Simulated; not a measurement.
## Reading a calculation: CmCl₃ (BiI3-type structure)

Level of theory: DFT, PBE+U (U_eff = 4 eV on Cm 5f), scalar-relativistic, collinear spin; plane waves to 420 eV with PAW datasets, Γ-centred 4×4×4 mesh, 0.05 eV Gaussian smearing. The datasets are the program's generated set soft_2.

The start was a prototype's sites filled with these elements. The Crystallography Open Database lists the compound in space group P63/m, so this is a trial structure.

The relaxed structure (symmetry read at 0.01 Å). Symmetry: R-3, No. 148, trigonal system. The conventional cell has a = 7.275 Å, b = 7.275 Å, c = 20.161 Å, α = 90.00°, β = 90.00°, γ = 120.00°. Cm (site symmetry 3) has 6 Cl at 2.74 Å as nearest neighbours. Cl (site symmetry 1) has 2 Cm at 2.74 Å as nearest neighbours. (Neighbours are counted to 15 % beyond the shortest distance.)

Results at this level of theory:

```
Volume                                       : 38.50 Å³/atom
Band gap                                     : 4.68 eV
Smallest direct gap                          : 4.69 eV (over both spins)
Magnetic state                               : ferromagnetic
Site spin moments                            : Cm 6.72 μB
Spin moment of the cell                      : 14.00 μB
Bader charges                                : Cm 2.02; Cl -0.67 e
f electrons (orthogonalised atomic orbitals) : Cm 7.10
```

Task: Should it be a metal or an insulator?

Result: Formal charges Cm³⁺, Cl⁻ leave Cm³⁺ with an open 5f⁷ shell. A part-filled shell gives a gap only if something splits it: here on each such atom exchange fills one spin channel and leaves the other empty, so the half-filled shell acts almost as a closed one, and the gap is 4.68 eV.

It is indirect by only 0.01 eV, as good as direct: 4.68 eV. Within 0.6 eV of the edges the projected states are 94 % Cl 3p at the top of the valence band and 84 % Cm 5f at the bottom of the conduction band. The lowest excitation takes an electron from Cl to Cm, the pattern of a charge-transfer insulator.

Hund's first rule gives Cm³⁺ with 7 f electrons 7 unpaired spins, a spin moment of 7 μB; the run has 6.72 μB on Cm (atomic spheres) and 7.10 f electrons on orthogonalised orbitals. The moment is close to the ion's, so in this run the shell is localised and nearly fully polarised.

Task: What fixes the bond lengths?

Result: Shannon's ionic radii give a check on the bond lengths: Cm³⁺ with 6 neighbours 0.97 Å + Cl⁻ 1.81 Å (six-fold value) = 2.78 Å against a computed mean of 2.74 Å. Sums and bonds agree within 3 %, so ion sizes set the bond lengths.

Task: How ionic is it?

Result: Bader charges against formal ones: Cm +2.02 (+3), Cl −0.67 (−1). The cations give up 67 % of the formal charge; Bader charges stay under formal ones because the anions' density reaches into the cations' basins.

Scalar-relativistic only: spin–orbit splittings of the heavy atoms' levels are missing. The run wasn't fully tested for a lower electronic state. Site moments are of spin, integrated over atomic spheres. The structure is built of weakly bound layers, and this functional has no dispersion term, so their spacing and all that hangs on it (volume, the soft elastic constants, low modes, dielectric constants) are poorly given.

Time and hardware: the run behind this (8 atoms in its input, 3 SCF iterations) took 88 s of wall time on 4 threads (processor not recorded). The program was a development build.
